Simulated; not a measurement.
Given:

ScAg (CsCl type)

```yaml
crystal:
  lattice:
    - [3.33906, 0.00000, 0.00000]
    - [0.00000, 3.33906, 0.00000]
    - [0.00000, 0.00000, 3.33906]
  atoms:
    - { symbol: Sc, position: [0.50000, 0.50000, 0.50000] }
    - { symbol: Ag, position: [0.00000, 0.00000, 0.00000] }
```

The atoms are displaced by Q × the pattern below (from a DFPT mode at Γ, largest move 1; Q in Å), at fixed cell. It is one choice among 3 degenerate patterns.

```json
[
 {"atom": "Sc1", "x": "0.000", "y": "0.000", "z": "1.000"},
 {"atom": "Ag2", "x": "0.000", "y": "0.000", "z": "-0.417"}
]
```

Method: LDA (plane waves to 420 eV, PAW, scalar-relativistic). k mesh 14×14×14 (Γ-centred), Fermi-Dirac smearing 0.05 eV. E stands for the smeared free energy. With partly filled bands, energies and forces of such displacements shift with the k mesh and the smearing. ScAg is run without spin polarisation. ScAg was relaxed with its symmetry unable to fall. ΔE is measured from the undisplaced structure.

The scan covers Q from -0.280 to 0.280 Å in 13 points.

Q: Which space group does the distorted structure have?

A: P4mm (No. 99), lowered from Pm-3m.

Q: Is the energy the same for equal positive and negative displacements?

A: Even: the same for both signs.

Q: What is the energy change at Q = 0.280 Å?

A: 273 meV/cell.

Q: What harmonic wavenumber does the curvature at Q = 0 give?

A: 172 cm⁻¹.

(For displaced atoms, the force is minus the slope of the energy, and its curvature is a force constant, which sets phonon frequencies.)
